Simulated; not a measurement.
According to LDA (plane waves, PAW), Ce in the fcc (Cu type) structure (Fm-3m) relaxes to a = 4.521 Å. Ce has 12 nearest neighbours from 3.20 Å (cuboctahedral).

Electronic character: metallic (no gap). The magnetic state found is non-magnetic (starting moments vanished).

Its a lies far below the tabulated measurement of 5.16 Å, which for a 4f metal can also mean another valence state (as α- against γ-cerium).

The LDA relaxation kept the symmetry of its start. The workflow began spin-polarised and lost its moments. The volume lies over 15 % below that of the usual cell of this phase: another minimum, or an error of the functional. The 4f shell is in the valence. No Hubbard U is applied. Scalar-relativistic: spin–orbit coupling is off unless named, which matters more the heavier the elements.

Potentials: the later of the program's two PAW sets.
